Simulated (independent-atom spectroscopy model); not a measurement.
V₉Ga₄Fe₃: electron backscattering and penetration

Material: V₉Ga₄Fe₃, density 7.241 g/cm³ (from a DFT-relaxed cell). Monte Carlo simulation with 6000 electron tracks, free-atom Dirac elastic cross sections and the Joy-Luo stopping power; no straggling, secondaries or channelling.

Beam tilt 70° from the normal.

| beam (keV) | backscatter coefficient | mean exit energy / beam energy | depth holding 99 % of tracks (nm) | median deposition depth (nm) | radius holding 90 % of exits (nm) |
| --- | --- | --- | --- | --- | --- |
| 3 | 0.55 | 0.77 | 52 | 12 | 33 |
| 15 | 0.56 | 0.81 | 680 | 170 | 420 |
| 20 | 0.58 | 0.82 | 1100 | 280 | 700 |

Run: 0.91 s of CPU time on 1 thread of Intel(R) Xeon(R) Processor @ 2.60GHz (shared host), peak memory 0.87 GiB.
